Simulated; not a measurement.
## What strain does to SiGe (P6_3mc)

A 4-atom cell of SiGe (P6_3mc) from a materials database, relaxed with r2SCAN. It is hexagonal, P6_3mc (No. 186); conventional cell a = 3.905 Å, c = 6.451 Å, 21.30 Å³ an atom. Around Si lie 4 Ge at 2.40–2.41 Å; around Ge lie 4 Si at 2.40–2.41 Å.

The axes x, y and z are those of this cell:
```yaml
crystal:
  lattice:
    - [3.90542, 0.00000, 0.00000]
    - [-1.95271, 3.38219, 0.00000]
    - [0.00000, 0.00000, 6.45057]
  atoms:
    - { symbol: Si, position: [0.66667, 0.33333, 0.87452] }
    - { symbol: Si, position: [0.33333, 0.66667, 0.37452] }
    - { symbol: Ge, position: [0.66667, 0.33333, 0.50048] }
    - { symbol: Ge, position: [0.33333, 0.66667, 0.00048] }
```

Unstrained: The PBE gap is indirect, 0.450 eV (Γ to M), below the direct gap of 0.462 eV at Γ. Least and direct gap differ so little that the kind isn't settled. A second conduction valley, at Γ, lies only 12 meV higher, so their order isn't settled. r2SCAN gives an indirect gap of 0.659 eV, from Γ to M; the least direct gap is 0.778 eV at Γ. The HSE06 gap is indirect, 0.974 eV (Γ to M), below the direct gap of 1.094 eV at Γ. Meshes: PBE 12×12×4, r2SCAN 12×12×4, HSE06 6×6×4. Strains are changes of length per length. After each strain the atoms were relaxed again with r2SCAN within the symmetry that the strain leaves, so tilts or polar shifts that break it weren't tested; points keep the names that they have in the unstrained zone. (Simulation; spin polarisation is off.)

Changes of the least gap in eV (an overlap counts as a negative gap):

| strain | volume change (%) | space group | PBE | r2SCAN | HSE06 | energy rise, r2SCAN (meV/atom) |
| --- | --- | --- | --- | --- | --- | --- |
| isotropic +4.9 % on every length | +15.4 | P6_3mc | -0.356 | -0.301 | -0.321 | 102.3 |
| uniaxial +2.13 % along y | +2.1 | Cmc2_1 | -0.249 | -0.184 | -0.179 | 5.4 |
| isotropic +2.93 % on every length | +9.1 | P6_3mc | -0.214 | -0.138 | -0.148 | 39.2 |
| epitaxial -4.18 % in the xy plane, free normal strain +1.34 % | -7.0 | P6_3mc | -0.356 | -0.330 | -0.322 | 54.2 |

Isotropic +4.9 % on every length. HSE06: the gap goes from 0.974 to 0.653 eV (-0.321 eV); it turns from indirect (Γ → M) to direct (Γ); with r2SCAN the top three valence levels at Γ, grouped 2+1 from the top over 328 meV, become 2+1 over 218 meV. Stress change with r2SCAN, compression positive: xx -8.63, yy -8.63, zz -8.83 GPa.

Uniaxial +2.13 % along y, other directions held. HSE06: the gap goes from 0.974 to 0.795 eV (-0.179 eV); with r2SCAN the top three valence levels at Γ, grouped 2+1 from the top over 328 meV, become 1+1+1 over 330 meV. Stress change with r2SCAN, compression positive: xx -0.85, yy -3.64, zz -0.52 GPa.

Isotropic +2.93 % on every length. HSE06: the gap goes from 0.974 to 0.826 eV (-0.148 eV); it turns from indirect (Γ → M) to direct (Γ); with r2SCAN the top three valence levels at Γ, grouped 2+1 from the top over 328 meV, become 2+1 over 258 meV. Stress change with r2SCAN, compression positive: xx -5.93, yy -5.93, zz -6.11 GPa.

Epitaxial -4.18 % in the xy plane, free normal strain +1.34 %. HSE06: the gap goes from 0.974 to 0.652 eV (-0.322 eV); the edges go from Γ → M to Γ → (0, -1/2, 0.385); with r2SCAN the top three valence levels at Γ, grouped 2+1 from the top over 328 meV, become 2+1 over 1001 meV. Stress change with r2SCAN, compression positive: xx +10.58, yy +10.58, zz -0.09 GPa.

The runs are scalar-relativistic, without spin-orbit coupling.

Gaps or overlaps of about a tenth of an eV are at the limit of these meshes: between the points read a gap can be smaller or closed.

The meshes of the hybrids are coarse, so their gaps aren't converged to the digits shown.

The splittings at Γ are without spin-orbit coupling, which regroups them where it is of like size or larger.

Wall time of the runs with 4 atoms in the input: PBE single point (5 runs), 7.5 to 18 s each; r2SCAN single point (5 runs), 15 to 33 s each; HSE06 single point (5 runs), 3.9 to 7.3 min each. They ran on 4 threads of Intel Xeon at 2.5 GHz (Skylake/Cascade Lake). Launch command: `dft run input.yaml --threads 4 --pin off --max-ram 4608MiB --backend cpu --events-out ev --progress --plain --runs-dir out`. This isn't a like-for-like benchmark. The hosts were shared with other jobs. The program was a development build.
